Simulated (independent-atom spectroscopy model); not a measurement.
Calculated with the Sherman equation for a thick sample under monochromatic light: primary fluorescence only, ideal detector. Only a fixed set of main lines is modelled (Kα, Kβ; from Sc Lℓ, Lη, Lα, Lβ1-4,6,15, Lγ1-3; from Gd Mα and Mβ, which are rough), and Siegbahn partners within 80 eV are merged at their weighted mean. Lines under 1 keV or 0.3 % are left out. Conditions: 20.216 keV photons, incidence 30°, take-off 60° from the surface.

**Question.** Every element of the compound shows at least one peak. Which elements are present, and in what ratio?

| energy (keV) | relative intensity |
| --- | --- |
| 2.050 | 2.8 |
| 2.127 | 1.5 |
| 3.768 | 1.2 |
| 4.029 | 0.80 |
| 4.101 | 0.64 |
| 8.266 | 4.4 |
| 9.362 | 11.2 |
| 9.443 | 100.0 |
| 9.975 | 1.9 |
| 10.840 | 1.6 |
| 10.854 | 8.3 |
| 11.071 | 81.0 |
| 11.235 | 10.2 |
| 11.248 | 26.5 |
| 12.942 | 14.4 |
| 13.273 | 2.0 |
| 13.361 | 2.2 |

**Answer.** TePt. Assignments: 2.050 Pt Mα1,2, 2.127 Pt Mβ, 3.768 Te Lα1,2, 4.029 Te Lβ1, 4.101 Te Lβ3,4, 8.266 Pt Lℓ, 9.362 Pt Lα2, 9.443 Pt Lα1, 9.975 Pt Lη, 10.840 Pt Lβ6, 10.854 Pt Lβ4, 11.071 Pt Lβ1, 11.235 Pt Lβ3, 11.248 Pt Lβ2,15, 12.942 Pt Lγ1, 13.273 Pt Lγ2, 13.361 Pt Lγ3. In a thick sample the intensity ratios also depend on absorption in the matrix, so the composition follows only by matching a full calculation.
